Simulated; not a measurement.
### Question
Monolayer V$_{2}$OSTe (V2Se2O-type, P4mm in the vacuum cell, 5 atoms) is relaxed with PBE in a plane-wave PAW code. What in-plane lattice and thickness result?

### Answer
a = 3.889 Å; 3.48 Å between the outermost nuclei.

Electronic character: metallic. Work function: 5.51 from the upper, 4.54 eV from the lower vacuum level. Step of the vacuum level across the layer: 0.98 eV. Magnetic order: antiferromagnetic. Net moment: 0.00 μB per atom.

The layer was typed in or built on a layer type; whether it exists free-standing was not checked. The cell was relaxed with PBE under the symmetry of its start, as lowered by the spin order; its stability against distortions is not shown here. The final state is antiferromagnetic, chosen from 3 collinear starts compared on coarse meshes (ties went to the first, and starts can fall back to one state), not a proven ground state. No Hubbard U is applied. The compound may be a true metal, but semilocal functionals without U, or a wrong spin order, can also close a gap. Spin–orbit coupling is left out wherever it is not named.

Potentials: the later of the program's two PAW sets.
